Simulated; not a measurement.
Input file for the program:

Input:
```yaml
crystal:
  lattice:
    - [2.1676450183, -13.1817343548, 0.0]
    - [2.1676450183, 13.1817343548, 0.0]
    - [0.0, 0.0, 4.3317082169]
  atoms:
    - { symbol: Y, position: [0.1717648906, 0.8282351094, 0.75] }
    - { symbol: Y, position: [0.8282351094, 0.1717648906, 0.25] }
    - { symbol: Te, position: [0.92425439, 0.07574561, 0.75] }
    - { symbol: Te, position: [0.07574561, 0.92425439, 0.25] }
    - { symbol: Te, position: [0.5757918898, 0.4242081102, 0.75] }
    - { symbol: Te, position: [0.4242081102, 0.5757918898, 0.25] }
    - { symbol: Te, position: [0.2933533784, 0.7066466216, 0.75] }
    - { symbol: Te, position: [0.7066466216, 0.2933533784, 0.25] }
kpoints:
  mp_grid: { grid: [10, 10, 10] }
hamiltonian:
  xc: r2scan
  pseudopotentials: { paw: { folder: ./paw }, kind: paw }
scf:
  occupations: { method: gaussian, width: 0.05 }
relax:
  f_tol: 0.01
  max_steps: 60
  cell: { stress_tol: 0.008 }
output: { eigenvalues: true }
```

Output (shortened):

```
basis.fft_grid_basis auto: the FFT boxes are laid along the combinations [[1, 1, 0], [0, 1, 0], [0, 0, 1]] of the cell's own vectors, 4.335, 13.359 and 4.332 Å …
Pseudopotential: Y, paw, valence charge 11
Pseudopotential: Te, paw, valence charge 16
Functional definition: r2SCAN
Crystal: 8 atoms, lattice volume = 247.543 Å³
Basis set: ecut = 500 eV, 6253 PW (Γ), FFT grids on a1+a2, a2, a3, exchange–correlation on 128×400×128 points (64 copies of the dense FFT grid, shifted against one another)
Bands: 71, of which v1, the nominal top of the filled ones, is band 59 counted from 1 (58 counted from 0)
Symmetry: 8 space group operations
Space group: Cmcm (ITA 63), of the structure as read, at distance tolerance 6.3e-5 Å
k-points: 186 of 1000
SCF 1 converged in 13 iterations: F = -49697.450937 eV  dr2 = 2.32e-8
relax step   1: F+E_penalty+E_count = -49697.45093659 eV  Δ(F+E_penalty+E_count) = +0.000e0 eV  max|allowed force component| = 1.278e-2 eV/Å  Δτ_max = 0.0000 Å  P = -0.017 GPa  Ω = 247.543 Å³  (13 SCF iters, dr2 threshold 1.00e-7 eV, accepted)
Crystal: 8 atoms, lattice volume = 246.437 Å³
Basis set: ecut = 500 eV, 6235 PW (Γ), FFT grids on a1+a2, a2, a3, exchange–correlation on 128×400×128 points (64 copies of the dense FFT grid, shifted against one another)
SCF 2 converged in 8 iterations: F = -49697.451306 eV  dr2 = 9.90e-10
relax step   2: F+E_penalty+E_count = -49697.45130613 eV  Δ(F+E_penalty+E_count) = -3.695e-4 eV  max|allowed force component| = 1.976e-2 eV/Å  Δτ_max = 0.0308 Å  P = -0.032 GPa  Ω = 246.437 Å³  energy of the carried Pulay correction = +1.302e-4 eV  (8 SCF …
Crystal: 8 atoms, lattice volume = 246.784 Å³
Basis set: ecut = 500 eV, 6243 PW (Γ), FFT grids on a1+a2, a2, a3, exchange–correlation on 128×400×128 points (64 copies of the dense FFT grid, shifted against one another)
SCF 3 converged in 7 iterations: F = -49697.451640 eV  dr2 = 6.98e-9
relax step   3: F+E_penalty+E_count = -49697.45164005 eV  Δ(F+E_penalty+E_count) = -3.339e-4 eV  max|allowed force component| = 3.064e-3 eV/Å  Δτ_max = 0.0126 Å  P = -0.007 GPa  Ω = 246.784 Å³  energy of the carried Pulay correction = +8.927e-5 eV  (7 SCF …
Crystal: 8 atoms, lattice volume = 246.735 Å³
SCF 4 converged in 6 iterations: F = -49697.451652 eV  dr2 = 6.43e-11
relax step   4: F+E_penalty+E_count = -49697.45165209 eV  Δ(F+E_penalty+E_count) = -1.204e-5 eV  max|allowed force component| = 2.121e-3 eV/Å  Δτ_max = 0.0010 Å  P = -0.004 GPa  Ω = 246.735 Å³  energy of the carried Pulay correction = +9.503e-5 eV  (6 SCF …
Crystal: 8 atoms, lattice volume = 246.695 Å³
SCF 5 converged in 6 iterations: F = -49697.451660 eV  dr2 = 5.37e-11
relax step   5: F+E_penalty+E_count = -49697.45165955 eV  Δ(F+E_penalty+E_count) = -7.454e-6 eV  max|allowed force component| = 3.847e-4 eV/Å  Δτ_max = 0.0006 Å  P =  0.000 GPa  Ω = 246.695 Å³  energy of the carried Pulay correction = +9.972e-5 eV  (6 SCF …
Crystal: 8 atoms, lattice volume = 246.695 Å³
SCF 6 converged in 6 iterations: F = -49697.451561 eV  dr2 = 7.57e-13
relax step   6: F+E_penalty+E_count = -49697.45156123 eV  Δ(F+E_penalty+E_count) = +9.831e-5 eV  max|allowed force component| = 3.918e-4 eV/Å  Δτ_max = 0.0000 Å  P =  0.000 GPa  Ω = 246.695 Å³  stress off target by 1.47e-3 GPa  SCF on the basis re-selected at …
SCF converged after 6 iterations
Stability not checked: this state was not tested for a lower state beside it, because too few of the mixer's solves of this state at the end of the SCF gave a …
Free energy (F): -49697.451561 eV
Harris-Foulkes:  -49697.451561 eV  (|F-HF|=0.00e0)
Internal energy: -49697.449389 eV  (E = F + TS)
E sigma→0 (E₀):  -49697.450475 eV
Entropy (-TS):   -0.002172 eV (-0.272 meV/atom)
Fermi energy:    9.722351 eV
--- Per-component energies (eV) ---
  E_band       = -1787.269853
  E_kinetic    = 1661.401891
  E_local      = -10743.759577  (includes V_loc(G=0)·N_el)
  E_nonlocal   = 446.279049
  E_hartree    = 5208.541938
  E_xc         = -1029.298206
  E_vxc        = -1113.914775  (∫ρ·V_xc dr)
  E_paw        = -33837.528602  (= ΣΔE_a)
  E_vpaw       = -2517.950516  (= ΣTr[D̂ρ^β])
  E_aug_tail   = 0.000137  (compensation charges beyond the density's cutoff)
  E_vtau       = 63.590035  (kinetic-family band-sum trace: ∫τ·v_τ [+ j·A + Jᵃ·Aᵃ] dr)
  E_ewald      = -11404.487354
  E_core_change = 1.401336  (= ΣΔE_core)
  E_smearing   = -0.002172  (= −TS)
  E_closure    = 0.000000  (closes the sum)
  Σ components = -49697.451561   (vs F -49697.451561, Δ=0.00e0)
--- Forces (eV/Å), atoms counted from 1 ---
  atom   1  Y      0.00000000     0.00006437     0.00000000
  atom   2  Y      0.00000000    -0.00006437     0.00000000
  atom   3  Te     0.00000000    -0.00003571     0.00000000
  atom   4  Te     0.00000000     0.00003571     0.00000000
  atom   5  Te     0.00000000    -0.00007205     0.00000000
  atom   6  Te     0.00000000     0.00007205     0.00000000
  atom   7  Te     0.00000000     0.00039177     0.00000000
  atom   8  Te     0.00000000    -0.00039177     0.00000000
  max |Σ_I F_I| component: 8.67e-19 eV/Å
--- Stress (GPa, compression-positive) ---
       -0.001473       0.000000       0.000000
        0.000000       0.000121       0.000000
        0.000000       0.000000       0.000130
  P = ⅓ Tr σ = -0.0004 GPa (-0.004 kbar)
--- Band table (eV; the first three rows and the last of 186) ---
  k-point 0: bands = ["-34.8978", "-34.8976", "-28.4073", "-28.4073", "-28.3570", "-28.3570", "-28.2962", "-28.2962", "-28.2436", "-28.2436", "-28.1630", "-28.1626", "-28.1614", "-28.1609", "-28.1342", "-28.1339", "-28.1327", "-28.1324", "-28.1203", …
  k-point 1: bands = ["-34.8977", "-34.8975", "-28.4034", "-28.4034", "-28.3554", "-28.3554", "-28.2976", "-28.2976", "-28.2477", "-28.2477", "-28.1624", "-28.1620", "-28.1607", "-28.1603", "-28.1349", "-28.1346", "-28.1334", "-28.1331", "-28.1187", …
  k-point 2: bands = ["-34.8972", "-34.8970", "-28.3921", "-28.3920", "-28.3508", "-28.3508", "-28.3016", "-28.3016", "-28.2596", "-28.2596", "-28.1605", "-28.1601", "-28.1587", "-28.1583", "-28.1369", "-28.1367", "-28.1353", "-28.1351", "-28.1143", …
  k-point 185: bands = ["-34.8960", "-34.8960", "-28.3269", "-28.3269", "-28.3261", "-28.3261", "-28.3260", "-28.3260", "-28.3250", "-28.3250", "-28.1514", "-28.1514", "-28.1496", "-28.1496", "-28.1461", "-28.1461", "-28.1441", "-28.1441", "-28.0898", …
--- Relaxed structure (5 steps of the walk, 5 accepted, 1 SCFs on fresh bases) ---
  F+E_penalty+E_count = -49697.45156123 eV   max|allowed force component| = 3.918e-4 eV/Å   (the final SCF, on the basis selected at the relaxed cell)
  cell:  # Å, volume = 246.6950 Å³
    - [2.1629322527563324, -13.138551001792385, 0.0]
    - [2.1629322527563324, 13.138551001792385, 0.0]
    - [0.0, 0.0, 4.340501713745173]
  atoms:
    - { symbol: Y, position: [0.17146129735188492, 0.828538702648115, 0.75] }
    - { symbol: Y, position: [0.828538702648115, 0.17146129735188492, 0.25] }
    - { symbol: Te, position: [0.9247909498401093, 0.07520905015989066, 0.75] }
    - { symbol: Te, position: [0.07520905015989066, 0.9247909498401093, 0.25] }
    - { symbol: Te, position: [0.5750946041107037, 0.4249053958892963, 0.75] }
    - { symbol: Te, position: [0.4249053958892963, 0.5750946041107037, 0.25] }
    - { symbol: Te, position: [0.29346724641859767, 0.7065327535814023, 0.75] }
    - { symbol: Te, position: [0.7065327535814023, 0.29346724641859767, 0.25] }
```

Cost: around 50 core-minutes (rough) on shared cores.

The first step of the workflow began from a Materials Project structure, measured or hypothetical; the Crystallography Open Database copy checked does not list it. Its standing as an ambient phase is unchecked. The r²SCAN relaxation kept the symmetry of its start; its stability against distortions is not shown here. No spin polarisation was allowed. A crystal of weakly bound layers computed without a dispersion correction: the cell and the soft elastic constants depend strongly on that. Spin–orbit coupling is left out wherever it is not named.

Potentials: the earlier of the program's two PAW sets. The files were generated under PBE; for other functionals the program regenerates the frozen cores, and for LDA and PBEsol the local potential too.

The program is a plane-wave DFT code.
